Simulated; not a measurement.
CrO$_{2}$ (rutile), relaxed with r²SCAN (plane waves, PAW): a = b = 4.4039 Å, c = 2.9118 Å, α = β = γ = 90.00°.

* **ΔH_f (eV/atom)**: -2.16
* **spin order and moments (μB)**: ferromagnetic; net 0.67 per atom; largest site about 2.2

### Question
The same phase is relaxed and computed with PBE in the same code. What are the cell and these values now?

### Answer
a = 4.444 Å, b = 4.444 Å, c = 2.922 Å, α = 90.00°, β = 90.00°, γ = 90.00°.

- ΔH_f (eV/atom) = -1.89
- spin order and moments (μB) = ferromagnetic; net 0.67 per atom; largest site about 2.1

Spin orders computed, not proven ground states: CrO2, rutile with r²SCAN ferromagnetic; CrO2, rutile with PBE ferromagnetic. All cells were relaxed under the symmetry of their starts (and spin orders); stability against distortions was not tested throughout. No Hubbard U is applied.

Potentials: the later of the program's two PAW sets.

The program is a plane-wave DFT code.

Formation energies count from the lowest solids of the elements computed at the same level, not from gases.
